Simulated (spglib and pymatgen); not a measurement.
Simulated powder pattern, Cu Kα1, λ = 1.54056 Å (kinematic, ideal powder, no thermal factors, no anomalous dispersion; the 14 strongest lines at most, above 1 %, up to 2θ = 90°):

```csv
2θ (°),I/Imax (%)
26.56,71
30.77,100
44.07,72
52.20,35
54.71,25
64.09,12
70.64,14
72.77,32
81.06,24
87.14,11
```

Problem. Pick the candidate that matches the pattern.
A) TaS2, R3m, hexagonal axes (No. 160), a = b = 3.3376 Å, c = 18.9852 Å, α = β = 90.00°, γ = 120.00°
B) HgS, F-43m (No. 216), a = b = c = 5.9393 Å, α = β = γ = 90.00°
C) CdS, F-43m (No. 216), a = b = c = 5.8859 Å, α = β = γ = 90.00°
D) PrS, Fm-3m (No. 225), a = b = c = 5.8072 Å, α = β = γ = 90.00°

Solution. D, PrS, Fm-3m (No. 225), a = b = c = 5.8072 Å, α = β = γ = 90.00°

Other candidates: CdS, DFT-relaxed, Materials Project mp-2469; HgS, DFT-relaxed, Materials Project mp-1123; TaS2, DFT-relaxed, Materials Project mp-10014.

Coordinates from mp-2495 of the Materials Project (computed, not measured). Worked out with spglib and pymatgen to 0.01 Å.
